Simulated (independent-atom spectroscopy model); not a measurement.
## X-ray reflectivity of Bi₂Se₃ / GaAs

Simulated: specular X-ray reflectivity by Parratt recursion with Névot-Croce roughness and Henke factors; no beam divergence or background; θ is the grazing angle of incidence, not 2θ. Photon energy 10000 eV; layers from the top.

```csv
layer,density (g/cm³),thickness (nm),roughness of its top (nm)
Bi₂Se₃,6.3,24.6,0.87
GaAs,5.32,substrate,0.65
```

(θ (°), log₁₀ R): (0.080, -0.02), (0.110, -0.03), (0.140, -0.04), (0.170, -0.05), (0.200, -0.07), (0.230, -0.11), (0.260, -0.32), (0.290, -0.95), (0.320, -1.23), (0.350, -1.42), (0.380, -1.81), (0.410, -1.99), (0.440, -2.03), (0.470, -2.23), (0.500, -2.53), (0.530, -2.65), (0.560, -2.65), (0.590, -2.79), (0.620, -3.07), (0.650, -3.24), (0.680, -3.21), (0.710, -3.27), (0.740, -3.49), (0.770, -3.76), (0.800, -3.78), (0.830, -3.75), (0.860, -3.88), (0.890, -4.17), (0.920, -4.35), (0.950, -4.28), (0.980, -4.29), (1.010, -4.50), (1.040, -4.83), (1.070, -4.89), (1.100, -4.79), (1.130, -4.86), (1.160, -5.15), (1.190, -5.48), (1.220, -5.41), (1.250, -5.32)

The reflectivity stays below one half from 0.26° on. Away from its ends the grid shows 5 minima deeper than 0.02 in log₁₀ R, and log₁₀ R is -5.3 at 1.25°.
